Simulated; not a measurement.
Input:

BaTiO3:
```
CELL_PARAMETERS angstrom
      3.97187     0.00000     0.00000
      0.00000     3.97187     0.00000
      0.00000     0.00000     4.11405
ATOMIC_POSITIONS crystal
  Ti 0.50000 0.50000 0.45242
  Ba 0.00000 0.00000 0.93434
  O  0.50000 0.50000 0.89508
  O  0.50000 0.00000 0.41208
  O  0.00000 0.50000 0.41208
```

This is the r²SCAN-relaxed structure.

**Question.** All from the unnamed program at the r²SCAN level (PAW), unless another level is named. Predict the largest static χ(2) component.

**Answer.** 23 pm/V.

**Question.** Next, the Bader charges?

**Answer.** Ti +2.30, Ba +1.58, O -1.31 to -1.26 e.

Space group P4mm. The cell was relaxed with r²SCAN under the symmetry of its start. At this level the phase is dynamically unstable (imaginary phonons). The run is not spin-polarised. Spin–orbit coupling is left out wherever it is not named.

Potentials: the later of the program's two PAW sets.
